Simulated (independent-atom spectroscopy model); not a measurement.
X-ray reflectivity of LiNbO₃ / BN / La / SrTiO₃

Simulated: specular X-ray reflectivity by Parratt recursion with Névot-Croce roughness and Henke factors; no beam divergence or background; θ is the grazing angle of incidence, not 2θ. Photon energy 10000 eV; layers from the top.

```
 layer  density (g/cm³)  thickness (nm)  roughness of its top (nm)
LiNbO₃             4.63            38.7                        0.8
    BN             1.87            1.97                       0.66
    La             5.76            3.06                       0.66
SrTiO₃             5.12       substrate                       0.32
```

(θ (°), log₁₀ R): (0.070, -0.01), (0.090, -0.01), (0.110, -0.01), (0.130, -0.01), (0.150, -0.02), (0.170, -0.02), (0.190, -0.03), (0.210, -0.04), (0.230, -0.08), (0.250, -0.34), (0.270, -1.11), (0.290, -0.88), (0.310, -1.73), (0.330, -1.40), (0.350, -1.37), (0.370, -2.10), (0.390, -2.08), (0.410, -1.69), (0.430, -1.96), (0.450, -3.19), (0.470, -2.28), (0.490, -2.02), (0.510, -2.37), (0.530, -4.31), (0.550, -2.56), (0.570, -2.30), (0.590, -2.61), (0.610, -4.59), (0.630, -2.87), (0.650, -2.54), (0.670, -2.78), (0.690, -3.96), (0.710, -3.22), (0.730, -2.79), (0.750, -2.93), (0.770, -3.73), (0.790, -3.62), (0.810, -3.06), (0.830, -3.10), (0.850, -3.67), (0.870, -4.07), (0.890, -3.38), (0.910, -3.30), (0.930, -3.71), (0.950, -4.49), (0.970, -3.76), (0.990, -3.56), (1.010, -3.83), (1.030, -4.67), (1.050, -4.23), (1.070, -3.88), (1.090, -4.01), (1.110, -4.69), (1.130, -4.87), (1.150, -4.29), (1.170, -4.27), (1.190, -4.73), (1.210, -5.73), (1.230, -4.81), (1.250, -4.61)

The reflectivity stays below one half from 0.25° on. Away from its ends the grid shows 13 minima deeper than 0.02 in log₁₀ R, and log₁₀ R is -4.6 at 1.25°.
